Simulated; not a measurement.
N (P4_2/mnm) was relaxed and computed twice (plane waves, PAW), once with r²SCAN and once with r²SCAN+D4.

```csv
,run 1,run 2
cell,"a = b = 4.203 Å, c = 5.393 Å, α = β = γ = 90.00°","a = b = 4.059 Å, c = 5.235 Å, α = β = γ = 90.00°"
gap (eV),7.90,7.67
B₀ by P(V) fit (GPa),1.3,2.4
```

Question: Which run used which functional?

Answer: Run 1 is r²SCAN, run 2 is r²SCAN+D4.

Not the usual ambient phase: N, P4_2/mnm (N on 4f). Gas or liquid at ambient conditions: N, P4_2/mnm (N on 4f). Weakly bound layers, chains or molecules computed without a dispersion correction, so cells and soft constants are ill determined: N, P4_2/mnm (N on 4f) with r²SCAN. All cells were relaxed under the symmetry of their starts (and spin orders); stability against distortions was not tested throughout.

Potentials: the later of the program's two PAW sets.

The program is a plane-wave DFT code.
